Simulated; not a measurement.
ZrRh (CsCl type, Pm-3m) at seven volumes, PBE in a plane-wave PAW code, scaled uniformly. One row is withheld.

```
V (Å³/atom)  P (GPa)
-----------  -------
16.259         19.10
16.795             ?
17.331          5.38
17.867          0.00
18.403         -4.58
18.939         -8.48
19.475        -11.79
```

Fit the shown pressures and predict the withheld one.

P = (3/2)B₀(x^(7/2) − x^(5/2))[1 + (3/4)(B′ − 4)(x − 1)] with x = (V₀/V)^(2/3). Least squares on the six rows gives V₀ = 17.867 Å³/atom, B₀ = 165 GPa, B′ = 4.34. At V = 16.795, x = 1.0421 and P = 11.68 GPa. The run itself gave 11.69 GPa.

The workflow started from an entry of the Crystallography Open Database (COD), which files this formula under 2 space groups. Whether it is the stable phase at ambient conditions was not checked. The cell was relaxed with PBE under the symmetry of its start; its stability against distortions is not shown here. The run is not spin-polarised.

Potentials: the later of the program's two PAW sets.
